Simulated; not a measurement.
TePt (CsCl type, Pm-3m), plane-wave PAW PBE, all energies at zero smearing, with the estimated change up to a 700 eV cutoff added, with one set of potentials and settings (totals compare only within such a set). Cell of 2 atoms (1 Pt, 1 Te): -19504.420 eV.

| element | reference phase | E (eV/atom) |
|---|---|---|
| Pt | Fm-3m, 1 atoms in the cell | -12524.7059 |
| Te | P3_221, 3 atoms in the cell | -6980.0553 |

Formation energy per atom, worked out: (-19504.420 − 1×(-12524.7059) − 1×(-6980.0553))/2 = 0.171 eV/atom (16 kJ per mol of atoms), at 0 K, without zero-point energy or fitted corrections.

The start of the workflow was typed in or built on a structure type; neither database checked (COD, Materials Project) lists it. COD files the formula under space group No. 166, 194, so this cell is another polymorph or a model. Whether it is the stable phase at ambient conditions was not checked. Symmetry was held in the PBE relaxation; its stability against distortions is not shown here. No spin polarisation was allowed. Its formation energy is positive at this level, so the cell may be metastable or incomplete. The references are the lowest solids computed at this level, not always the standard phases. Scalar-relativistic: spin–orbit coupling is off unless named, which matters more the heavier the elements.

Potentials: the earlier of the program's two PAW sets.
